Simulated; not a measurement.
Input file for the program:

Input:
```yaml
crystal:
  lattice:
    - [2.8849320105, 0.0, 0.0]
    - [-1.4424660053, 2.4984244093, 0.0]
    - [0.0, 0.0, 4.5796671]
  atoms:
    - { symbol: Ti, position: [0.3333333333, 0.6666666667, 0.75] }
    - { symbol: Ti, position: [0.6666666667, 0.3333333333, 0.25] }
kpoints:
  mp_grid: { grid: [16, 16, 9] }
basis: { xc_grid: 2 }
hamiltonian:
  xc: pbe
  dispersion: d3bj
  pseudopotentials: { kind: paw }
scf:
  occupations: { method: gaussian, width: 0.1 }
relax:
  f_tol: 0.01
  max_steps: 60
  cell: { stress_tol: 0.015 }
output: { eigenvalues: true }
```

Output (shortened):

```
Pseudopotential: Ti, paw, valence charge 12
Functional definition: PBE
Crystal: 2 atoms, lattice volume = 33.009 Å³
Basis set: ecut = 420 eV, 627 PW (Γ), exchange–correlation on 40×40×64 points (8 copies of the dense FFT grid, shifted against one another)
Bands: 16, of which v1, the nominal top of the filled ones, is band 12 counted from 1 (11 counted from 0)
Symmetry: 24 space group operations
Space group: P63/mmc (ITA 194), of the structure as read, at distance tolerance 3.2e-5 Å
k-points: 150 of 2304
SCF iter   1: F=—  HF=-5000.575281 eV  |F-HF|=—  |Δ(HF+E_count)|=         —  Δρ=5.29e-3  dr2=4.22e-3  ethr=1.77e-3  ⟨swp⟩=3.6  Hψ=9639  notcnv=0
preconditioner: auto → none
SCF iter   2: F=—  HF=-5000.574319 eV  |F-HF|=—  |Δ(HF+E_count)|=   9.62e-4  Δρ=2.74e-3  dr2=1.20e-3  ethr=1.76e-5  ⟨swp⟩=1.0  Hψ=3600  notcnv=0
SCF iter   3: F=—  HF=-5000.574428 eV  |F-HF|=—  |Δ(HF+E_count)|=   1.09e-4  Δρ=3.13e-4  dr2=1.24e-5  ethr=5.02e-6  ⟨swp⟩=2.4  Hψ=3402  notcnv=0
SCF iter   4: F=—  HF=-5000.574411 eV  |F-HF|=—  |Δ(HF+E_count)|=   1.68e-5  Δρ=7.70e-5  dr2=1.61e-6  ethr=5.15e-8  ⟨swp⟩=2.1  Hψ=3924  notcnv=0
iter 5 did not close the SCF: its close was put off for the readings that it lacked (scf_convergence_deferred on its scf_iter line)
SCF iter   5: F=-5000.574411 eV  HF=-5000.574411 eV  |F-HF|=1.14e-9  |Δ(HF+E_count)|=   5.07e-7  Δρ=1.13e-5  dr2=2.40e-8  ethr=6.73e-9  ⟨swp⟩=2.2  Hψ=3807  notcnv=0
SCF iter   6: F=-5000.574411 eV  HF=-5000.574411 eV  |F-HF|=5.28e-11  |Δ(HF+E_count)|=   7.09e-9  Δρ=6.54e-7  dr2=4.55e-11  ethr=9.98e-11  ⟨swp⟩=1.9  Hψ=7369  notcnv=0
SCF 1 converged in 6 iterations: F = -5000.574411 eV  dr2 = 4.55e-11
relax step   1: F+E_penalty+E_count = -5000.57441099 eV  Δ(F+E_penalty+E_count) = +0.000e0 eV  max|allowed force component| = 1.573e-16 eV/Å  Δτ_max = 0.0000 Å  P = -0.031 GPa  Ω = 33.009 Å³  (6 SCF iters, dr2 threshold 1.00e-7 eV, accepted)
Crystal: 2 atoms, lattice volume = 33.003 Å³
iter 1 solved again at ethr=6.31e-9 eV; its pass at ethr=3.10e-3 eV (dr2=1.51e-6 eV) is discarded
SCF iter   1: F=—  HF=-5000.574541 eV  |F-HF|=—  |Δ(HF+E_count)|=         —  Δρ=1.16e-4  dr2=1.44e-6  ethr=6.31e-9  ⟨swp⟩=3.3  Hψ=16915  notcnv=0
preconditioner: auto → none
SCF iter   2: F=—  HF=-5000.574515 eV  |F-HF|=—  |Δ(HF+E_count)|=   2.67e-5  Δρ=5.74e-5  dr2=2.62e-7  ethr=6.02e-9  ⟨swp⟩=1.0  Hψ=2400  notcnv=0
iter 3 did not close the SCF: its close was put off for the readings that it lacked (scf_convergence_deferred on its scf_iter line)
SCF iter   3: F=-5000.574515 eV  HF=-5000.574515 eV  |F-HF|=3.21e-10  |Δ(HF+E_count)|=   1.51e-7  Δρ=5.73e-6  dr2=3.73e-9  ethr=1.09e-9  ⟨swp⟩=2.3  Hψ=2861  notcnv=0
iter 4 did not close the SCF: its close was put off for the readings that it lacked (scf_convergence_deferred on its scf_iter line)
SCF iter   4: F=-5000.574515 eV  HF=-5000.574515 eV  |F-HF|=2.36e-11  |Δ(HF+E_count)|=   1.58e-9  Δρ=1.36e-6  dr2=2.76e-10  ethr=1.56e-11  ⟨swp⟩=2.1  Hψ=3903  notcnv=0
iter 5 did not close the SCF: its close was put off for the readings that it lacked (scf_convergence_deferred on its scf_iter line)
SCF iter   5: F=-5000.574515 eV  HF=-5000.574515 eV  |F-HF|=9.09e-13  |Δ(HF+E_count)|=  6.91e-11  Δρ=2.16e-7  dr2=9.72e-12  ethr=1.15e-12  ⟨swp⟩=2.5  Hψ=4181  notcnv=0
SCF iter   6: F=-5000.574515 eV  HF=-5000.574515 eV  |F-HF|=1.82e-12  |Δ(HF+E_count)|=  1.82e-12  Δρ=2.52e-8  dr2=1.10e-13  ethr=1.00e-12  ⟨swp⟩=1.0  Hψ=5476  notcnv=0
SCF 2 converged in 6 iterations: F = -5000.574515 eV  dr2 = 1.10e-13
relax step   2: F+E_penalty+E_count = -5000.57451469 eV  Δ(F+E_penalty+E_count) = -1.037e-4 eV  max|allowed force component| = 2.776e-16 eV/Å  Δτ_max = 0.0000 Å  P = -0.003 GPa  Ω = 33.003 Å³  energy of the carried Pulay correction = +1.162e-6 eV  (6 SCF …
Crystal: 2 atoms, lattice volume = 33.002 Å³
iter 1 solved again at ethr=1.88e-11 eV; its pass at ethr=3.10e-3 eV (dr2=4.52e-9 eV) is discarded
SCF iter   1: F=—  HF=-5000.574542 eV  |F-HF|=—  |Δ(HF+E_count)|=         —  Δρ=6.04e-6  dr2=4.31e-9  ethr=1.88e-11  ⟨swp⟩=3.2  Hψ=16770  notcnv=0
preconditioner: auto → none
SCF iter   2: F=—  HF=-5000.574515 eV  |F-HF|=—  |Δ(HF+E_count)|=   2.71e-5  Δρ=3.23e-6  dr2=8.53e-10  ethr=1.80e-11  ⟨swp⟩=2.1  Hψ=4186  notcnv=0
iter 3 did not close the SCF: its close was put off for the readings that it lacked (scf_convergence_deferred on its scf_iter line)
SCF iter   3: F=-5000.574515 eV  HF=-5000.574515 eV  |F-HF|=1.82e-12  |Δ(HF+E_count)|=  4.56e-10  Δρ=3.78e-7  dr2=1.51e-11  ethr=3.55e-12  ⟨swp⟩=2.1  Hψ=2889  notcnv=0
iter 4 did not close the SCF: its close was put off for the readings that it lacked (scf_convergence_deferred on its scf_iter line)
SCF iter   4: F=-5000.574515 eV  HF=-5000.574515 eV  |F-HF|=9.09e-13  |Δ(HF+E_count)|=  3.64e-12  Δρ=1.13e-7  dr2=1.65e-12  ethr=1.00e-12  ⟨swp⟩=1.0  Hψ=2400  notcnv=0
iter 5 did not close the SCF: its close was put off for the readings that it lacked (scf_convergence_deferred on its scf_iter line)
SCF iter   5: F=-5000.574515 eV  HF=-5000.574515 eV  |F-HF|=3.64e-12  |Δ(HF+E_count)|=  9.09e-13  Δρ=3.39e-8  dr2=3.30e-13  ethr=1.00e-12  ⟨swp⟩=1.0  Hψ=2400  notcnv=0
iter 6 did not close the SCF: its close was put off for the readings that it lacked (scf_convergence_deferred on its scf_iter line)
SCF iter   6: F=-5000.574515 eV  HF=-5000.574515 eV  |F-HF|=9.09e-13  |Δ(HF+E_count)|=    0.00e0  Δρ=5.10e-9  dr2=4.99e-15  ethr=1.00e-12  ⟨swp⟩=1.0  Hψ=2400  notcnv=0
SCF iter   7: F=-5000.574515 eV  HF=-5000.574515 eV  |F-HF|=9.09e-13  |Δ(HF+E_count)|=    0.00e0  Δρ=1.04e-9  dr2=1.60e-16  ethr=1.00e-12  ⟨swp⟩=1.0  Hψ=5404  notcnv=0
SCF 3 converged in 7 iterations: F = -5000.574515 eV  dr2 = 1.60e-16
relax step   3: F+E_penalty+E_count = -5000.57451511 eV  Δ(F+E_penalty+E_count) = -4.214e-7 eV  max|allowed force component| = 5.551e-17 eV/Å  Δτ_max = 0.0000 Å  P = +0.002 GPa  Ω = 33.002 Å³  energy of the carried Pulay correction = +1.319e-6 eV  (7 SCF iters, accepted)
Crystal: 2 atoms, lattice volume = 33.002 Å³
iter 1 solved again at ethr=5.84e-10 eV; its pass at ethr=3.10e-3 eV (dr2=1.40e-7 eV) is discarded
SCF iter   1: F=—  HF=-5000.574542 eV  |F-HF|=—  |Δ(HF+E_count)|=         —  Δρ=2.61e-6  dr2=2.95e-10  ethr=5.84e-10  ⟨swp⟩=3.0  Hψ=16784  notcnv=0
preconditioner: auto → none
SCF iter   2: F=—  HF=-5000.574515 eV  |F-HF|=—  |Δ(HF+E_count)|=   2.71e-5  Δρ=1.35e-6  dr2=9.33e-11  ethr=1.23e-12  ⟨swp⟩=2.0  Hψ=4249  notcnv=0
SCF iter   3: F=—  HF=-5000.574515 eV  |F-HF|=—  |Δ(HF+E_count)|=  1.09e-10  Δρ=3.68e-7  dr2=7.26e-12  ethr=1.00e-12  ⟨swp⟩=1.1  Hψ=2467  notcnv=0
iter 4 did not close the SCF: its close was put off for the readings that it lacked (scf_convergence_deferred on its scf_iter line)
SCF iter   4: F=-5000.574515 eV  HF=-5000.574515 eV  |F-HF|=0.00e0  |Δ(HF+E_count)|=  1.64e-11  Δρ=6.01e-8  dr2=3.14e-13  ethr=1.00e-12  ⟨swp⟩=1.0  Hψ=2400  notcnv=0
iter 5 did not close the SCF: its close was put off for the readings that it lacked (scf_convergence_deferred on its scf_iter line)
SCF iter   5: F=-5000.574515 eV  HF=-5000.574515 eV  |F-HF|=0.00e0  |Δ(HF+E_count)|=  1.82e-12  Δρ=2.40e-8  dr2=8.32e-14  ethr=1.00e-12  ⟨swp⟩=1.0  Hψ=2400  notcnv=0
iter 6 did not close the SCF: its close was put off for the readings that it lacked (scf_convergence_deferred on its scf_iter line)
SCF iter   6: F=-5000.574515 eV  HF=-5000.574515 eV  |F-HF|=1.82e-12  |Δ(HF+E_count)|=  1.82e-12  Δρ=9.89e-9  dr2=9.04e-15  ethr=1.00e-12  ⟨swp⟩=1.0  Hψ=2400  notcnv=0
iter 7 did not close the SCF: its close was put off for the readings that it lacked (scf_convergence_deferred on its scf_iter line)
SCF iter   7: F=-5000.574515 eV  HF=-5000.574515 eV  |F-HF|=0.00e0  |Δ(HF+E_count)|=  9.09e-13  Δρ=3.10e-9  dr2=9.51e-16  ethr=1.00e-12  ⟨swp⟩=1.0  Hψ=2400  notcnv=0
SCF iter   8: F=-5000.574515 eV  HF=-5000.574515 eV  |F-HF|=9.09e-13  |Δ(HF+E_count)|=    0.00e0  Δρ=4.85e-10  dr2=2.09e-17  ethr=1.00e-12  ⟨swp⟩=1.0  Hψ=5400  notcnv=0
SCF 4 converged in 8 iterations: F = -5000.574515 eV  dr2 = 2.09e-17
relax step   4: F+E_penalty+E_count = -5000.57451473 eV  Δ(F+E_penalty+E_count) = +3.778e-7 eV  max|allowed force component| = 1.295e-16 eV/Å  Δτ_max = 0.0000 Å  P = +0.002 GPa  Ω = 33.002 Å³  stress off target by 2.25e-3 GPa  SCF on the basis re-selected at …
basis re-selected at this cell: Δ(F+E_penalty+E_count) = +3.778e-7 eV, ΔP = +0.000 GPa vs the last step
the relaxation is at rest under the 24 symmetry operations that the run kept from its start: a minimum is not shown …
SCF converged after 8 iterations
Stability not checked: this state was not tested for a lower state beside it, because too few of the mixer's solves of this state at the end of the SCF gave a …
Free energy (F): -5000.574515 eV
Harris-Foulkes:  -5000.574515 eV  (|F-HF|=9.09e-13)
Internal energy: -5000.565711 eV  (E = F + TS)
E sigma→0 (E₀):  -5000.570113 eV
Entropy (-TS):   -0.008803 eV (-4.402 meV/atom)
Fermi energy:    14.216186 eV
--- Per-component energies (eV) ---
  E_band       = -293.911180
  E_kinetic    = 547.551711
  E_local      = -1569.242392  (includes V_loc(G=0)·N_el)
  E_nonlocal   = 16.290030
  E_hartree    = 649.503470
  E_xc         = -195.850979
  E_vxc        = -245.118228  (∫ρ·V_xc dr)
  E_paw        = -2095.553536  (= ΣΔE_a)
  E_vpaw       = -342.399463  (= ΣTr[D̂ρ^β])
  E_aug_tail   = 0.000222  (compensation charges beyond the density's cutoff)
  E_ewald      = -2351.994510
  E_disp       = -1.269727  (pairwise vdW)
  E_smearing   = -0.008803  (= −TS)
  E_closure    = 0.000000  (closes the sum)
  Σ components = -5000.574515   (vs F -5000.574515, Δ=0.00e0)
  [band-id]    e_kinetic+e_local+e_nonlocal+2·e_hartree+e_vxc+e_vpaw+e_augmentation_tail = -293.911180   (vs E_band -293.911180, Δ=8.98e-8)
--- Forces (eV/Å), atoms counted from 1 ---
  atom   1  Ti     0.00000000     0.00000000     0.00000000
  atom   2  Ti     0.00000000     0.00000000     0.00000000
  max |Σ_I F_I| component: 3.70e-17 eV/Å
--- Stress (GPa, compression-positive) ---
        0.001602       0.000000       0.000000
        0.000000       0.001602       0.000000
        0.000000       0.000000       0.002252
  P = ⅓ Tr σ = 0.0018 GPa (0.018 kbar)
--- Band table (eV; the first three rows and the last of 150) ---
  k-point 0: bands = ["-42.5196", "-42.3487", "-19.1913", "-18.4369", "-18.4369", "-18.3500", "-18.3182", "-18.3182", "7.9150", "11.3979", "15.0112", "15.0112", "15.1272", "15.1471", "15.5532", "15.5532"]
  k-point 1: bands = ["-42.5145", "-42.3539", "-19.1670", "-18.4333", "-18.4333", "-18.3766", "-18.3218", "-18.3218", "8.0246", "11.3563", "14.9321", "14.9560", "14.9560", "15.0846", "15.4907", "15.4907"]
  k-point 2: bands = ["-42.4998", "-42.3689", "-19.0968", "-18.4526", "-18.4231", "-18.4231", "-18.3321", "-18.3321", "8.3453", "11.1851", "14.5301", "14.8666", "14.8666", "14.9099", "15.3336", "15.3336"]
  k-point 149: bands = ["-42.3361", "-42.3338", "-18.9767", "-18.9717", "-18.7715", "-18.7255", "-18.4720", "-18.4642", "12.6864", "12.7458", "13.1741", "13.2540", "13.9873", "14.0564", "15.8627", "16.1323"]
--- Relaxed structure (3 steps of the walk, 3 accepted, 1 SCFs on fresh bases) ---
  F+E_penalty+E_count = -5000.57451473 eV   max|allowed force component| = 1.295e-16 eV/Å   (the final SCF, on the basis selected at the relaxed cell)
  cell:  # Å, volume = 33.0016 Å³
    - [2.8880647191266897, 2.8898818679315265e-11, 0.0]
    - [-1.444032359588372, 2.5011374145228333, 0.0]
    - [0.0, 0.0, 4.568674192680799]
  atoms:
    - { symbol: Ti, position: [0.3333333333333334, 0.6666666666666669, 0.7500000000000001] }
    - { symbol: Ti, position: [0.6666666666666667, 0.33333333333333337, 0.25000000000000006] }
```

Cost: roughly 21 core-seconds on shared cores.

Space group P6_3/mmc (hcp (Mg type)). Symmetry was held in the PBE+D3(BJ) relaxation. No spin polarisation was allowed. The pairwise dispersion correction was not fitted to metals.

Potentials: the later of the program's two PAW sets.

The program is a plane-wave DFT code.
